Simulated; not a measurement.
Relaxed MgSe (rock salt):

```xyz
4
Lattice="0.0000 5.4722 5.4722 2.7361 0.0000 2.7361 2.7361 2.7361 0.0000" Properties=species:S:1:pos:R:3 pbc="T T T"
Se     0.0000     0.0000     0.0000
Se     0.0000     2.7361     2.7361
Mg     2.7361     2.7361     2.7361
Mg     2.7361     5.4722     5.4722
```

All values below come from r2SCAN (plane waves to 500 eV, PAW, scalar-relativistic). k mesh 4×8×8 (Γ-centred), Fermi-Dirac smearing 0.05 eV. MgSe was relaxed with its symmetry unable to fall.

One atom of the cell was then moved (with its periodic images), all else fixed, and the forces (eV/Å) came out as:

| atom | Fx | Fy | Fz |
|---|---|---|---|
| Se1 | -0.006 | 0.006 | 0.087 |
| Se2 | 0.006 | -0.006 | 0.336 |
| Mg3 | 0.186 | -0.186 | -0.669 |
| Mg4 | -0.186 | 0.186 | 0.246 |

**Question.** Which atom was moved, and by which vector (Å)?

**Answer.** Mg3, by (0.00, 0.00, 0.16), 0.16 Å in all.

(For displaced atoms, the force is minus the slope of the energy, and its curvature is a force constant, which sets phonon frequencies.)
